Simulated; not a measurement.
## Is this NbH₈ stable against decomposition?

Theory: DFT PBE, scalar-relativistic, plane waves, PAW. All cells share a 420 eV cutoff and Γ-centred k meshes spaced at most about 0.3 Å⁻¹ (about 0.25 or finer for metals, 2π included). No spin polarisation.

The zero of energy is the elements' standard structures at the same level (H₂ as a molecule); no fitted shifts are applied.

Temperature and zero-point effects are left out. H stands nearly free of neighbours here, and without spin polarisation the energy of such atoms comes out too high. With hydrogen, zero-point motion can shift formation energies by some tens of meV/atom.

The competitors are the elements and 2 reference phases of this chemical system (from databases or known types: NbH, NbH2), relaxed at the same level; other known phases may be missing.

The candidate was reached from: random cell.

```cif
data_structure
_symmetry_space_group_name_H-M 'P6/mmm'
_symmetry_Int_Tables_number 191
_cell_length_a 3.7362
_cell_length_b 3.7362
_cell_length_c 4.6061
_cell_angle_alpha 90.000
_cell_angle_beta 90.000
_cell_angle_gamma 120.000
_cell_volume 55.68
loop_
_atom_site_label
_atom_site_type_symbol
_atom_site_symmetry_multiplicity
_atom_site_Wyckoff_symbol
_atom_site_fract_x
_atom_site_fract_y
_atom_site_fract_z
_atom_site_occupancy
Nb1 Nb 1 b 0.00000 0.00000 0.50000 1
H1 H 3 f 0.50000 0.00000 0.00000 1
H2 H 3 g 0.50000 0.00000 0.50000 1
H3 H 2 e 0.00000 0.00000 0.09416 1
```

Q: Is it stable, and against what?

A: Not stable. Its formation energy is 0.923 eV/atom. The lowest competing mixture at this composition is this:

```
 phase      space group   source  share of atoms  ΔE_f (eV/atom)
H₂ gas                -  element          0.6667           0.000
  NbH2  Fm-3m (No. 225)      COD          0.3333          -0.245
```

The mixture lies at -0.082 eV/atom, and the candidate lies 1.01 eV/atom above it (1.00 eV/atom from unrounded values). The candidate matches no cell in the subsets of the Crystallography Open Database and the Materials Project at hand. Such a cell could exist only far from equilibrium. It holds H–H pairs (shortest 0.87 Å).
